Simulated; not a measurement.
**A decomposition energy, worked out: Ga3AsN2**

Theory: DFT PBE, scalar-relativistic, plane waves, PAW. Settings: cutoff 420 eV, Γ-centred meshes spaced at most about 0.3 Å⁻¹, and about 0.25 Å⁻¹ or finer for metals (2π included), Gaussian smearing. No spin polarisation.

Formation energies are uncorrected and refer to the elements' standard structures at the same level (N₂ as a molecule).

All energies are static (0 K, no zero-point motion). The reference form of As is held partly by dispersion forces, which this level lacks.

A trial structure of Ga3AsN2 (reached from: As and N ordered on zinc blende sites; relaxed: space group P3m1 (No. 156), a = 3.468 Å, c = 8.795 Å) has a formation energy of -0.099 eV/atom. At its composition the lowest mixture among the elements and 4 reference phases computed alike (others may be missing) consists of these:

```tsv
phase	source	ΔE_f (eV/atom)
GaAs (F-43m)	COD	-0.352
GaN (P6_3mc)	Materials Project	-0.443
```

Question: Write the balanced decomposition and find its energy per atom, per formula unit and per mole of formula units.

Answer: Balancing Ga, As and N gives Ga3AsN2 → GaAs + 2 GaN. The left side holds 6 atoms, and the products take 2/6 (GaAs) and 4/6 (GaN) of them. The mixture therefore lies at 2/6 × (-0.352) + 4/6 × (-0.443) = -0.413 eV/atom. The reaction energy is -0.413 − (-0.099) = -0.314 eV/atom. Times 6 atoms that is -1.884 eV per Ga3AsN2, and times 96.485 it is -182 kJ per mole of Ga3AsN2. Decomposition is downhill, so the trial structure is unstable against this mixture.
